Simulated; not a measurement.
PbF2 as a host for Mg

All numbers below come from DFT PBE+D3(BJ), scalar-relativistic, plane waves, PAW.

Cutoff 420 eV; k points 6×6×6 on the computed 3-atom cell (Γ-centred); Gaussian smearing, width 0.02 eV; no spin polarisation for the host; each changed cell takes a mesh and smearing chosen by its own gap and starts from the host's moments or customary ones, or runs without spin. Cells and atoms are relaxed to the nearest stationary point that keeps the symmetry of their start (forces under 0.02 to 0.04 eV/Å, stress under 0.1 to 0.2 GPa); energies are at zero smearing, without zero-point or thermal terms.

Relaxed host (gap on the mesh 4.44 eV):

```
CELL_PARAMETERS angstrom
0.00000 2.97998 2.97998
2.97998 0.00000 2.97998
2.97998 2.97998 0.00000
ATOMIC_POSITIONS crystal
Pb 0.00000 0.00000 0.00000
F 0.25000 0.25000 0.25000
F 0.75000 0.75000 0.75000
```

Cases: (1) 1 Mg in a 2×2×1 repeat of the cell, at (0.250 0.250 0.500) in fractions of that repeat, 2.58 Å from the nearest atom of the relaxed host.

Question: Give the energy per Mg taken from Mg metal (negative: uptake is favourable), the mean voltage, the swelling and the final surroundings.

Answer:
```csv
case,formula,energy per Mg (eV),mean voltage (V),ΔV (%),principal strains (%),nearest host atoms of the first Mg,gap (eV)
1,MgPb4F8,2.25,-1.12,+10.7,+7.7 +5.0 -2.2,8 (F) from 2.66 Å,0.10
```

Each ion keeps what symmetry its start has, so a lower place off a symmetric site can be missed, above all for H.

Voltages count 2 electrons per Mg and hold for the ions inside the host, not for its break-up into other phases.

Relaxed structure of case 1:

```xyz
13
Lattice="-0.2942 6.1256 6.2603 6.1256 -0.2942 6.2603 2.9157 2.9157 0.0000" Properties=species:S:1:pos:R:3 pbc="T T T"
Pb   -0.2895    3.2052    3.1301
Pb    2.9157    2.9157    6.4006
Pb    0.0000    0.0000   -0.1403
Pb    3.2052   -0.2895    3.1301
F     1.4579    1.4579    1.4547
F     4.6741    1.1574    4.7611
F     1.1574    4.6741    4.7611
F     4.3736    4.3736    7.9098
F     4.3736    4.3736    4.8056
F     7.2831    4.3799    7.7594
F     4.3799    7.2831    7.7594
F     7.2894    7.2894   10.8709
Mg    2.9157    2.9157    3.1301
```

Spin-orbit coupling is left out. An atom lies near a switch of its D3 coefficient C6 between reference coordination numbers, so the dispersion energy changes steeply there and can make or shift the minimum.

Cost: 2 runs of about 8.6 core-minutes in all, on Arm Neoverse V2 (shared hosts).